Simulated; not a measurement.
A starting guess for Li2S:

```xyz
3
Lattice="0.0000 2.8615 2.8615 2.8615 0.0000 2.8615 2.8615 2.8615 0.0000" Properties=species:S:1:pos:R:3 pbc="T T T"
Li     1.4307     1.4307     1.4307
Li     4.2923     4.2923     4.2923
S      0.0000     0.0000     0.0000
```

Problem. What pressure does PBE (plane waves, PAW) find here?

Solution. -0.4 GPa.

Problem. Cell and atoms are relaxed under the start's symmetry. What changes?

Solution. The volume shrinks by 0.9 % and the energy changes by 0 meV/atom; space group Fm-3m. Structure at the end of this first relaxation, on a coarse k-mesh:
```xyz
3
Lattice="0.0000 2.8528 2.8528 2.8528 0.0000 2.8528 2.8528 2.8528 0.0000" Properties=species:S:1:pos:R:3 pbc="T T T"
Li     1.4264     1.4264     1.4264
Li     4.2792     4.2792     4.2792
S      0.0000     0.0000     0.0000
```

The PBE relaxation kept the symmetry of its start.

Potentials: the later of the program's two PAW sets.
